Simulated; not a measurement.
Relaxed-ion elastic tensor of AlB₂ in space group P6/mmm (No. 191; Al on 1a, B on 2d) in GPa (Voigt order), DFT-PBEsol with PAW potentials; density 3.18 g/cm³, 8.47 Å³ per atom.

```
 572  97.8   6.3   0.0   0.0   0.0
97.8   572   6.3   0.0   0.0   0.0
 6.3   6.3   396   0.0   0.0   0.0
 0.0   0.0   0.0  45.3   0.0   0.0
 0.0   0.0   0.0   0.0  45.3   0.0
 0.0   0.0   0.0   0.0   0.0   237
```

Task: Is the crystal mechanically stable?

Result: Yes: the smallest eigenvalue of C is 45.3 GPa.

Task: Work out the Voigt, Reuss and Hill averages.

Result: K_V = 196, K_R = 185, K_H = 190; G_V = 161, G_R = 87.7, G_H = 124 GPa.

Task: Give Young's modulus, Poisson's ratio, Pugh's ratio and the universal anisotropy index.

Result: E = 9KG/(3K + G) = 306 GPa; ν = 0.23; K/G = 1.53 (brittle by the Pugh limit of 1.75); A_U = 5G_V/G_R + K_V/K_R − 6 = 4.23.

Task: Estimate the sound speeds and the Debye temperature.

Result: v_l = √((K + 4G/3)/ρ) = 10600 m/s, v_t = √(G/ρ) = 6250 m/s, mean 6930 m/s; Θ = (h/k)(3n/4πV)^(1/3) v_m = 1010 K.

Task: How much does each axis shrink under pressure?

Result: Linear compressibilities β_i = Σ_j S_ij (j = 1 to 3): x 1.5, y 1.5, z 2.5 per TPa.

The PBEsol relaxation kept the symmetry of its start; of distortions, only those at the zone centre were tested. As this level gives no gap, shear constants depend on the k-mesh and smearing (Fermi–Dirac, 0.1 eV here).

Potentials: the later of the program's two PAW sets.
